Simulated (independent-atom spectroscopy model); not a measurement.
# NClOF₄: microprobe k-ratios

Material: NClOF₄, density 2.248 g/cm³ (from a DFT-relaxed cell). k-ratios are calculated against notional pure-element standards by Monte Carlo with 8000 tracks; absorption is included, secondary fluorescence is not, and H to Be give no line. Absorption of lines under 1 keV comes from tables that are poor there, so their k-ratios are uncertain by tens of per cent; lines near an edge of the matrix are ill-defined too.

Beam 10 keV at normal incidence, take-off angle 52.5°.

```
 line  mass share (%)  k-ratio  k / mass fraction  escaping fraction  mean depth (nm)
 N Kα             9.9   0.0511               0.52               0.37              470
Cl Kα            25.1    0.226               0.90               0.97              370
 O Kα            11.3   0.0713               0.63               0.50              460
 F Kα            53.7    0.357               0.66               0.59              450
```

Run: 0.32 s of CPU time on 1 thread of Intel(R) Xeon(R) Processor @ 2.60GHz (shared host), peak memory 0.87 GiB. The time includes the standards where they had not yet been cached.
